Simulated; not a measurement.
Au$_{2}$S in space group Pn-3m (No. 224; S on 2a, Au on 4b) at seven volumes, the unnamed program at the PBE level (PAW), scaled uniformly. One row is withheld.

```csv
V (Å³/atom),P (GPa),gap on the k-mesh (eV)
22.940,8.26,1.81
23.696,4.98,1.96
24.452,2.26,2.11
25.209,0.00,1.97
25.965,?,?
26.721,-3.42,1.67
27.477,-4.70,1.54
```

Problem. Fit the shown pressures and predict the withheld one.

Solution. P = (3/2)B₀(x^(7/2) − x^(5/2))[1 + (3/4)(B′ − 4)(x − 1)] with x = (V₀/V)^(2/3). Least squares on the six rows gives V₀ = 25.209 Å³/atom, B₀ = 68.4 GPa, B′ = 5.24. At V = 25.965, x = 0.9805 and P = -1.87 GPa. The run itself gave -1.87 GPa.

Problem. Do the same for the gap.

Solution. A parabola in y = ln(V/V₀) gives E_g = 2.00 + (-2.2)y + (-43)y² eV; at y = 0.0295 that is 1.90 eV. The run gave 1.82 eV, so one smooth curve does not hold; the edges may move to other bands or points.

The workflow started from an entry of the Crystallography Open Database (COD). Its standing as an ambient phase is unchecked. Symmetry was held in the PBE relaxation; whether a distortion lowers the energy is not shown. The volume moved by 20 % from the start of the relaxation. Spin–orbit coupling is left out wherever it is not named.

Potentials: the later of the program's two PAW sets.
